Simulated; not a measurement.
A starting guess for Te$_{2}$W:

```yaml
crystal:
  lattice:
    - [0.00000, 3.37572, 3.37572]
    - [3.37572, 0.00000, 3.37572]
    - [3.37572, 3.37572, 0.00000]
  atoms:
    - { symbol: W, position: [0.00000, 0.00000, 0.00000] }
    - { symbol: Te, position: [0.25000, 0.25000, 0.25000] }
    - { symbol: Te, position: [0.75000, 0.75000, 0.75000] }
```

Task: What pressure does PBE in a plane-wave PAW code find here?

Result: -4.2 GPa.

Task: Cell and atoms are relaxed under the start's symmetry. What changes?

Result: The volume shrinks by 4.6 % and the energy changes by -16 meV/atom; space group Fm-3m. Structure at the end of this first relaxation, on a coarse k-mesh:
```yaml
crystal:
  lattice:
    - [0.00000, 3.32306, 3.32306]
    - [3.32306, 0.00000, 3.32306]
    - [3.32306, 3.32306, 0.00000]
  atoms:
    - { symbol: W, position: [0.00000, 0.00000, 0.00000] }
    - { symbol: Te, position: [0.25000, 0.25000, 0.25000] }
    - { symbol: Te, position: [0.75000, 0.75000, 0.75000] }
```

The cell is a constructed one: a structure type filled with these elements; neither database checked (COD, Materials Project) lists it. COD files the formula under space group No. 31, so this cell is another polymorph or a model. Its standing as an ambient phase is unchecked. The cell was relaxed with PBE under the symmetry of its start; its stability against distortions is not shown here. No spin polarisation was allowed. Spin–orbit coupling is left out wherever it is not named.

Potentials: the later of the program's two PAW sets.
